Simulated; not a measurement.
A scan (energy against volume; even scaling of the relaxed cell, symmetry kept) gave these values. Level of theory: PBE (plane waves to 420 eV, PAW, scalar-relativistic).

The bulk modulus at fixed cell shape B₀ (third-order Birch-Murnaghan fit) comes out as 189 GPa and the pressure derivative B₀′ (fit) is 7.7. The equilibrium volume of the fit is 11.41 Å³/atom.

Problem. Of these crystals, all scanned alike, which one is it?
A. ZnSnP₂ (chalcopyrite)
B. HfO₂ (polar-ZrO2 type, space group Pca2_1)
C. Ru (hcp, Mg type)

Solution. B, HfO₂ (polar-ZrO2 type, space group Pca2_1). The others have, for the bulk modulus at fixed cell shape: Ru 312 GPa, ZnSnP2 64.7 GPa

All were relaxed with their symmetry unable to fall. HfO2 is run without spin polarisation. Relaxed ZnSnP2 has the space group of a phase filed in the COD or a table of measured cells, and wasn't matched to it further. Ru is run without spin polarisation. Spin-orbit coupling is left out. This is one of several known forms of HfO2; the stable one at ambient conditions is monoclinic (space group No. 14), and the cubic fluorite form (No. 225) is a high-temperature phase. With the shape held, the modulus is that of even scaling; a crystal free to change shape is softer.

(A scan under strain: stresses follow from slopes of the energy per volume, elastic moduli from its curvatures.)
